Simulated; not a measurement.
Data:

CoSi2:
Space group Fm-3m (No. 225); a = 5.3146 Å, b = 5.3146 Å, c = 5.3146 Å, α = 90.00°, β = 90.00°, γ = 90.00°

| atom | site | symmetry | x | y | z |
|---|---|---|---|---|---|
| Co | 4a | m-3m | 0.0000 | 0.0000 | 0.0000 |
| Si | 8c | -43m | 0.2500 | 0.2500 | 0.2500 |
(The calculation used a cell of 3 atoms; values per cell refer to that cell.)

This is the r²SCAN-relaxed structure.

Problem. All from r²SCAN (plane waves, PAW), unless another level is named. Estimate the electronic character.

Solution. metallic (no gap).

Problem. And the density of states at the Fermi level?

Solution. 0.32 states/eV per atom (mean over ±0.08 eV).

Problem. Next, the formation energy from the elements (no fitted shifts)?

Solution. -0.40 eV/atom.

The cell was relaxed with r²SCAN under the symmetry of its start. No spin polarisation was allowed. The references are the lowest solids computed at this level, not always the standard phases.

Potentials: the earlier of the program's two PAW sets.
